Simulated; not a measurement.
## Convex hull of Sb–As

Theory: DFT PBE, scalar-relativistic, plane waves, PAW. All cells share a 420 eV cutoff and Γ-centred k meshes spaced at most about 0.3 Å⁻¹ (about 0.25 or finer for metals, 2π included). No spin polarisation.

Formation energies are uncorrected and refer to the elements' standard structures at the same level.

All energies are static (0 K, no zero-point motion). The k mesh leaves some 4 meV/atom of noise in the energy of each metallic cell. These runs have no spin–orbit coupling, which can matter for Sb. The zero gap of SbAs R3m may come from the functional, which often closes small gaps. In Sb2As R3m, Sb2As3 R-3m an odd number of electrons in the primitive cell allows no gap without spin; a larger cell or a magnetic state could open one. The reference form of As is held partly by dispersion forces, which this level lacks.

Database cells and invented structures were relaxed alike (other known phases may be missing); the table has the lowest at each composition. The lowest database cells of Sb (-0.002) and As (-0.001) lie slightly below the reference, and the hull starts from those values.

| phase | lowest structure | reached from | V (Å³/atom) | ΔE_f (eV/atom) | above hull (eV/atom) | gap on mesh (eV) |
| --- | --- | --- | --- | --- | --- | --- |
| Sb3As | P-6m2 (No. 187) | MgPb3 type (P-6m2) | 27.7 | 0.185 | 0.191 | 0.00 |
| Sb2As | R3m (No. 160) | 3R molybdenite type (R3m) | 26.8 | 0.174 | 0.181 | 0.00 |
| Sb3As2 | R-3c (No. 167) | anti-corundum type (R-3c) | 31.0 | 0.292 | 0.300 | 0.00 |
| SbAs | R3m (No. 160) | a Materials Project cell | 26.8 | -0.010 | 0.000 | 0.00 |
| Sb2As3 | R-3m (No. 166) | tetradymite type (R-3m) | 24.0 | 0.084 | 0.092 | 0.00 |
| SbAs2 | P6_3/mmc (No. 194) | MgGa2 type (P6_3/mmc) | 23.5 | 0.147 | 0.154 | 0.00 |
| SbAs3 | Fm-3m (No. 225) | BiF3 (D0_3) type (Fm-3m) | 21.1 | 0.400 | 0.405 | 0.00 |

On the hull of the phases computed: SbAs. Within 10 meV/atom of the hull, too near to call: SbAs.

Sb2As3 in this cell would release 92 meV/atom by parting into 20.0 % As + 80.0 % SbAs (shares of atoms). SbAs2 in this cell would release 154 meV/atom by parting into 33.3 % As + 66.7 % SbAs (shares of atoms). Sb2As in this cell would release 181 meV/atom by parting into 33.3 % Sb + 66.7 % SbAs (shares of atoms). Some candidate types were left out of the draw beforehand, so a known form may be missing.
